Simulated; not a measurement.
Question: RuW (rock salt, space group No. 225) is relaxed with the unnamed program at the PBEsol level (PAW). What lattice parameters of the conventional cell result?

Answer: a = 5.075 Å.

Space group Fm-3m (rock salt). The start of the workflow was typed in or built on a structure type; neither database checked (COD, Materials Project) lists it. Its standing as an ambient phase is unchecked. The PBEsol relaxation kept the symmetry of its start. At this level the phase is mechanically unstable. No spin polarisation was allowed. Its formation energy is positive at this level, so the cell may be metastable or incomplete. Spin–orbit coupling is left out wherever it is not named.

Potentials: the earlier of the program's two PAW sets. The files were generated under PBE; for other functionals the program regenerates the frozen cores, and for LDA and PBEsol the local potential too.
